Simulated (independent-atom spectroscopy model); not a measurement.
**Simulated characterisation of Ho₃Ru**

Density 9.511 g/cm³ (from a DFT-relaxed cell); formula mass 596 g/mol; mass fractions Ho 83.0 %, Ru 17.0 %.

**X-ray optical constants.** Computed refractive index n = 1 − δ + iβ (Henke tables, independent atoms, no near-edge structure). The attenuation length counts photoabsorption alone, and no critical angle is given where β exceeds 0.3 δ.

```
hν (eV)          δ          β  attenuation length (μm)  critical angle (°)
  91.84  3.960e-02  2.517e-02                   0.0427                   –
    123  2.111e-02  1.416e-02                   0.0566                   –
 1486.7  4.315e-04  3.570e-04                    0.186                   –
   2470  2.309e-04  8.108e-05                    0.493                   –
 6403.8  3.676e-05  3.559e-06                     4.33               0.491
 6930.3  3.101e-05  2.680e-06                     5.31               0.451
   8690  1.907e-05  2.815e-06                     4.03               0.354
  15500  6.720e-06  5.341e-07                     11.9               0.210
```

The total electron density is 2.35 per Å³.

**Photoelectron survey.** Simulated survey. Each area is atoms × Dirac-Hartree-Slater cross section × dipole angular factor (unpolarised light) × TPP-2M mean free path, with flat transmission and tabulated elemental binding energies, so there are no chemical shifts. The TPP-2M gap parameter is set to 0, which shortens the paths if the solid is an insulator. Listed are full shells bound by more than 14 eV, with kinetic energy above 150 eV and area above 1 % of the strongest (a doublet is listed only if both partners pass the cuts on binding and kinetic energy, and then whole if its stronger partner passes 1 %); Auger lines and the 2s levels of N, O and F are left out, and shallow levels are bands in real solids.

Conditions: photon energy 1486.7 eV, 54.7° between source and analyser.

```tsv
binding energy (eV)	assignment	relative intensity
24.1	Ho 5p3/2	5.1
30.8	Ho 5p1/2	2.5
43.2	Ru 4p3/2	3.1
46.3	Ru 4p1/2	1.6
49.3	Ho 5s	2.6
75.0	Ru 4s	1.5
160.0	Ho 4d	100.0
280.0	Ru 3d5/2	18.8
284.2	Ru 3d3/2	12.9
308.2	Ho 4p3/2	32.9
343.5	Ho 4p1/2	14.4
432.4	Ho 4s	11.6
461.5	Ru 3p3/2	15.7
483.3	Ru 3p1/2	7.8
586.1	Ru 3s	5.5
```

**X-ray fluorescence.** Calculated with the Sherman equation for a thick sample under monochromatic light: primary fluorescence only, ideal detector. Only a fixed set of main lines is modelled (Kα, Kβ; from Sc Lℓ, Lη, Lα, Lβ1-4,6,15, Lγ1-3; from Gd Mα and Mβ, which are rough), and Siegbahn partners within 80 eV are merged at their weighted mean. Lines under 1 keV or 0.3 % are left out.

Conditions: 12 keV photons, incidence 30°, take-off 60° from the surface.

| energy (keV) | assignment | relative intensity | depth (μm) |
| --- | --- | --- | --- |
| 1.348 | Ho Mα1,2 | 2.8 | 0.46 |
| 1.388 | Ho Mβ | 0.50 | 0.22 |
| 2.558 | Ru Lα1,2 | 0.46 | 0.42 |
| 5.943 | Ho Lℓ | 3.7 | 1.6 |
| 6.716 | Ho Lα1,2 | 100.0 | 1.8 |
| 6.790 | Ho Lη | 1.6 | 1.8 |
| 7.471 | Ho Lβ4 | 10.0 | 2.0 |
| 7.526 | Ho Lβ1 | 67.3 | 2.0 |
| 7.635 | Ho Lβ6 | 1.1 | 2.1 |
| 7.653 | Ho Lβ3 | 14.0 | 2.1 |
| 7.910 | Ho Lβ2,15 | 19.8 | 2.1 |
| 8.757 | Ho Lγ1 | 9.9 | 1.7 |
| 9.072 | Ho Lγ2,3 | 4.4 | 1.6 |

The depth is the 1/e sampling depth of each line in this geometry.

**Electron mean free paths.** Calculated: TPP-2M for λ, Dirac partial waves of free atoms for elastic scattering, and the effective attenuation length L = λ(1 − 0.738 ω), ω being the single-scattering albedo. The TPP-2M gap parameter is set to 0, which shortens the paths if the solid is an insulator. Both formulas are extrapolated above 2 keV.

TPP-2M valence count per formula unit: 35; free-electron plasmon energy 21.5 eV.

```tsv
energy (eV)	inelastic λ (nm)	elastic (nm)	transport (nm)	albedo	attenuation length (nm)
100	0.482	0.261	1.70	0.221	0.403
465	1.02	0.619	2.34	0.302	0.789
500	1.07	0.642	2.40	0.308	0.824
1200	2.00	0.990	5.01	0.286	1.58
3000	4.10	1.61	14.8	0.218	3.45
3700	4.86	1.81	19.6	0.199	4.15
8000	9.20	2.82	57.7	0.138	8.26
10000	11.1	3.21	79.4	0.123	10.1
```
